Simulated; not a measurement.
**Is this ZrCl5 stable against decomposition?**

The calculation used DFT PBE, scalar-relativistic, plane waves, PAW. Settings: cutoff 420 eV, Γ-centred meshes spaced at most about 0.3 Å⁻¹, and about 0.25 Å⁻¹ or finer for metals (2π included), Gaussian smearing. Spin is collinear in cells that carry moments; the others ran without spin or lost their moments.

The zero of energy is the elements' standard structures at the same level (Cl₂ as a molecule); no fitted shifts are applied.

All energies are static (0 K, no zero-point motion). No dispersion correction is applied, so the spacing and binding between layers, chains or molecules are poorly described (ZrCl5 P-43m, ZrCl4 P2/c). Another magnetic order may lie lower.

The competitors are the elements and 4 reference phases of this chemical system (from databases or known types: ZrCl, ZrCl2, ZrCl3, ZrCl4), relaxed at the same level; other known phases may be missing.

The candidate was reached from: random cell.

```cif
data_structure
_symmetry_space_group_name_H-M 'P-43m'
_symmetry_Int_Tables_number 215
_cell_length_a 6.8237
_cell_length_b 6.8237
_cell_length_c 6.8237
_cell_angle_alpha 90.000
_cell_angle_beta 90.000
_cell_angle_gamma 90.000
_cell_volume 317.73
loop_
_atom_site_label
_atom_site_type_symbol
_atom_site_symmetry_multiplicity
_atom_site_Wyckoff_symbol
_atom_site_fract_x
_atom_site_fract_y
_atom_site_fract_z
_atom_site_occupancy
Zr1 Zr 1 a 0.00000 0.00000 0.00000 1
Cl1 Cl 4 e 0.80279 0.80279 0.80279 1
Cl2 Cl 1 b 0.50000 0.50000 0.50000 1
```

The lowest competing mixture at this composition:

```csv
phase,space group,source,share of atoms,ΔE_f (eV/atom)
Cl₂ gas,-,element,0.1667,0.000
ZrCl4,P2/c (No. 13),Materials Project,0.8333,-1.868
```

**Question.** What are the hull's energy here, the candidate's formation energy and its margin?

**Answer.** The hull lies at -1.557 eV/atom, the weighted sum of the last column. The candidate has -1.269 eV/atom, which is 0.29 eV/atom above it. The candidate matches no cell in the subsets of the Crystallography Open Database and the Materials Project at hand. Such a cell could exist only far from equilibrium. It carries parallel moments up to 0.9 μB.
